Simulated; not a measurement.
ZnSnP₂ (chalcopyrite, space group No. 122) under volume change, LDA (plane waves, PAW), shape and atoms relaxed at each volume.

| V (Å³/atom) | E − E(relaxed) (meV/atom) | P (GPa) | gap on the k-mesh (eV) |
|---|---|---|---|
| 19.745 | 51.0 | 9.13 | 0.91 |
| 20.396 | 21.3 | 5.56 | 0.98 |
| 21.047 | ? | ? | ? |
| 21.698 | 0.0 | 0.00 | 0.81 |
| 22.348 | 4.5 | -2.16 | 0.67 |
| 22.999 | ? | ? | ? |
| 23.650 | 36.5 | -5.52 | 0.40 |

Complete the blanks.


- 22.999, E − E(relaxed) (meV/atom): 17.1
- 22.999, P (GPa): -3.98
- 22.999, gap on the k-mesh (eV): 0.53
- 21.047, E − E(relaxed) (meV/atom): 5.0
- 21.047, P (GPa): 2.55
- 21.047, gap on the k-mesh (eV): 0.96

What does a third-order Birch–Murnaghan fit give for V₀, B₀ and B′?

V₀ = 21.70 Å³/atom, B₀ = 78.0 GPa, B′ = 4.6.

Space group I-42d (chalcopyrite). The LDA relaxation kept the symmetry of its start. Scalar-relativistic: spin–orbit coupling is off unless named, which matters more the heavier the elements.

Potentials: the later of the program's two PAW sets.
